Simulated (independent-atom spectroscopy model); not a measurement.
**X-ray reflectivity of Nb₂O₅ / V / SiC / SrTiO₃**

Model calculation of the specular X-ray reflectivity by Parratt recursion with Névot-Croce roughness and Henke factors; no beam divergence or background; θ is the grazing angle of incidence, not 2θ. Photon energy 17479.3 eV; layers from the top.

```csv
layer,density (g/cm³),thickness (nm),roughness of its top (nm)
Nb₂O₅,4.46,5.12,0.35
V,5.89,2.82,0.23
SiC,2.98,1.76,0.19
SrTiO₃,5.12,substrate,0.44
```

(θ (°), log₁₀ R): (0.100, -0.01), (0.150, -0.62), (0.200, -1.53), (0.250, -2.22), (0.300, -4.57), (0.350, -2.63), (0.400, -2.44), (0.450, -2.66), (0.500, -3.29), (0.550, -5.04), (0.600, -3.79), (0.650, -3.66), (0.700, -4.03), (0.750, -5.22), (0.800, -4.60), (0.850, -4.23), (0.900, -4.31), (0.950, -4.74), (1.000, -5.84), (1.050, -5.54), (1.100, -5.01), (1.150, -4.92), (1.200, -5.06), (1.250, -5.48), (1.300, -6.60), (1.350, -6.42), (1.400, -5.89), (1.450, -5.97), (1.500, -6.70), (1.550, -7.05), (1.600, -6.12), (1.650, -5.92), (1.700, -6.01), (1.750, -6.32), (1.800, -6.57), (1.850, -6.44), (1.900, -6.36), (1.950, -6.48), (2.000, -6.83), (2.050, -7.44)

The reflectivity stays below one half from 0.15° on. Away from its ends the grid shows 7 minima deeper than 0.02 in log₁₀ R, and log₁₀ R is -7.4 at 2.05°.
